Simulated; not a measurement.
A distorted cell of TaC (rock salt):

```
TaC
1.0
    0.00000     4.46231     4.46231
    2.23115     2.23115     4.46231
    2.23115     2.23115     0.00000
C Ta
2 2
Cartesian
  0.00000   0.00000   0.08333
  2.23115   4.46231   6.61013
  2.23115   6.69346   6.69210
  2.23115   4.46231   4.46367
```

These are r2SCAN (plane waves to 500 eV, PAW, scalar-relativistic) values and carry that method's errors. k mesh 18×18×18 (Γ-centred), Fermi-Dirac smearing 0.05 eV. Compression counts positive. With partly filled bands, energies and forces of such displacements shift with the k mesh and the smearing. Spin-orbit coupling is left out, though Ta is heavy. TaC is run without spin polarisation. TaC was relaxed with its symmetry unable to fall.

### Question
What forces act on the atoms (eV/Å, Cartesian)?

### Answer
```json
[
 {"atom": "C1", "Fx": "0.000", "Fy": "0.000", "Fz": "-1.399"},
 {"atom": "C2", "Fx": "0.000", "Fy": "0.000", "Fz": "1.399"},
 {"atom": "Ta3", "Fx": "0.000", "Fy": "0.000", "Fz": "0.377"},
 {"atom": "Ta4", "Fx": "0.000", "Fy": "0.000", "Fz": "-0.377"}
]
```

### Question
What is the stress tensor (GPa)?

### Answer
```
    0.0      0.0      0.0
    0.0      0.0      0.0
    0.0      0.0      3.0
```
The pressure, a third of the trace, is 1.0 GPa.

(For displaced atoms, the force is minus the slope of the energy, and its curvature is a force constant, which sets phonon frequencies.)
